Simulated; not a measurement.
ZrCl2:
```xyz
3
Lattice="1.6982 0.9805 6.5653 -1.6982 0.9805 6.5653 0.0000 -1.9610 6.5653" Properties=species:S:1:pos:R:3 pbc="T T T"
Zr     0.0000     0.0000    19.6945
Cl     0.0000     0.0000    11.4187
Cl     0.0000     0.0000    14.8396
```

Relaxed with r²SCAN+D4. Special points in fractions of this cell's reciprocal vectors: Γ (0.000, 0.000, 0.000); T (0.500, 0.500, 0.500); H2 (0.818, 0.182, 0.500); H0 (0.500, -0.182, 0.182); L (0.500, 0.000, 0.000); S0 (0.341, -0.341, 0.000); S2 (0.659, 0.000, 0.341); F (0.500, 0.000, 0.500).

Task: List the band energies nearest the valence-band maximum at these points for r²SCAN+D4 with spin–orbit coupling (plane waves, PAW).

Result: In eV from the valence-band maximum; about four levels below and three above (degenerate sets whole), none deeper than 8.9 eV; points with the same levels are listed once.

| k | below | above |
|---|---|---|
| Γ | -4.54 -4.54 -0.71 -0.71 | 1.32 1.32 1.40 1.40 |
| T | -4.48 -4.48 -0.27 -0.27 | 1.27 1.27 1.35 1.35 |
| H2 | -5.44 -5.43 -0.06 -0.02 | 2.23 2.24 2.62 |
| L | -4.77 -4.77 -1.10 -1.10 | 2.77 2.77 3.13 3.13 |
| S0 | -5.46 -5.45 -0.04 0.00 | 2.24 2.24 2.61 |
| F | -4.92 -4.92 -1.09 -1.09 | 2.56 2.56 3.19 3.19 |

Space group R3m. The first step of the workflow began from a Materials Project structure, measured or hypothetical; the Crystallography Open Database files this formula in space group No. 160, but the cells were not matched. Whether it is the stable phase at ambient conditions was not checked. The r²SCAN+D4 relaxation kept the symmetry of its start; whether a distortion lowers the energy is not shown. No spin polarisation was allowed.

Potentials: the later of the program's two PAW sets.
